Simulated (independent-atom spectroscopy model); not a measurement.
**La₄As₃: ion backscattering**

Material: La₄As₃, density 6.622 g/cm³ (from a DFT-relaxed cell). Simulated ion backscattering from a thin film (Rutherford cross sections with L'Ecuyer screening, mean atomic weights, no energy loss or resonances); ideal resolution, and atoms about as light as the ion give no peak.

Conditions: 0.3 MeV ¹H ions, scattering angle 160°.

```
energy (keV)  assignment  relative intensity  kinematic factor  cross section (b/sr)
       284.8          As                25.6            0.9492                  16.4
       291.7          La               100.0            0.9723                  47.9
```

Problem. How do the shares of the listed intensity compare with the atomic fractions?

Solution. La: 79.6 % of the intensity, 57.1 % of the atoms; As: 20.4 % of the intensity, 42.9 % of the atoms. The Rutherford cross section grows roughly as Z².
